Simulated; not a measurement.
## Si (space group Ia-3): energy against volume

Si (space group Ia-3)

```cif
data_Si8
_chemical_formula_sum 'Si8'
_space_group_name_H-M_alt 'P 1'
_space_group_IT_number 1
_cell_length_a 5.76655
_cell_length_b 5.76655
_cell_length_c 5.76655
_cell_angle_alpha 109.471
_cell_angle_beta 109.471
_cell_angle_gamma 109.471
loop_
_space_group_symop_operation_xyz
  'x, y, z'
loop_
_atom_site_label
_atom_site_type_symbol
_atom_site_fract_x
_atom_site_fract_y
_atom_site_fract_z
_atom_site_occupancy
Si1 Si 0.20295 0.20295 0.20295 1
Si2 Si 0.50000 0.00000 0.29705 1
Si3 Si 0.29705 0.50000 0.00000 1
Si4 Si 0.00000 0.29705 0.50000 1
Si5 Si 0.79705 0.79705 0.79705 1
Si6 Si 0.50000 0.00000 0.70295 1
Si7 Si 0.70295 0.50000 0.00000 1
Si8 Si 0.00000 0.70295 0.50000 1
```

Equation-of-state scan: isotropic scaling of the cell above, V₀ being its volume. The atoms relax within the cell's symmetry.

Computed with PBE (plane waves to 420 eV, PAW, scalar-relativistic). k mesh 10×10×10 (Γ-centred), Fermi-Dirac smearing 0.05 eV. Energies are smeared free energies. Compression counts positive. Si was relaxed with its symmetry unable to fall. This is one of several known forms of Si; the measured ambient cells at hand have space group No. 227. The zero of ΔE is the relaxed starting cell.

| V (Å³/atom) | ΔE (meV/atom) | P (GPa) |
|---|---|---|
| 16.607 | 58 | 11.1 |
| 17.068 | 31 | 7.8 |
| 17.529 | 13 | 4.8 |
| 17.990 | 3 | 2.3 |
| 18.452 | 0 | 0.0 |
| 18.913 | 3 | -2.0 |
| 19.374 | 11 | -3.7 |
| 19.836 | 24 | -5.2 |
| 20.297 | 41 | -6.5 |

Derived quantities:

* **Pressure at the smallest volume**: 11.1 GPa
* **Energy cost of the largest compression**: 58 meV/atom
* **Energy cost of the largest expansion**: 41 meV/atom
* **Bulk modulus B₀ (third-order Birch-Murnaghan fit)**: 84.0 GPa
* **Pressure derivative B₀′ (fit)**: 4.3
* **Equilibrium volume of the fit**: 18.45 Å³/atom
* **Pressure for 5 % compression (fit)**: 4.8 GPa

The 9 points together took very roughly 5 core-minutes.

(A scan under strain: stresses follow from slopes of the energy per volume, elastic moduli from its curvatures.)
